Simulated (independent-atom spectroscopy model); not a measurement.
Monte Carlo simulation with 6000 electron tracks, free-atom Dirac elastic cross sections and the Joy-Luo stopping power; no straggling, secondaries or channelling. Densities come from database cells, mostly DFT-relaxed, and some compounds are hypothetical. Beam energy 25 keV, normal incidence.

Problem. Which material comes closest to a target of 1200 for depth holding 99 % of tracks (nm)?
A. KNaSmNbO₅ (4.634 g/cm³)
B. Dy₄MnS₇ (5.877 g/cm³)
C. Te₄Mo₃ (7.592 g/cm³)
D. Mg₁₅Sn (2.234 g/cm³)
E. LuTc₂ (11.713 g/cm³)
F. K₂CoS₂ (2.599 g/cm³)

Solution. E. The values are LuTc₂ 1200; Te₄Mo₃ 1800; Dy₄MnS₇ 2300; KNaSmNbO₅ 2800; K₂CoS₂ 4900; Mg₁₅Sn 5800.

Run times: 6 timed runs behind this (inputs of 10 to 18 atoms) took 1.2 to 2.6 s of wall time each (median 1.4 s), on one thread of Intel Xeon at 2.6 GHz (Ice Lake). The hosts were shared, so the times are rough.
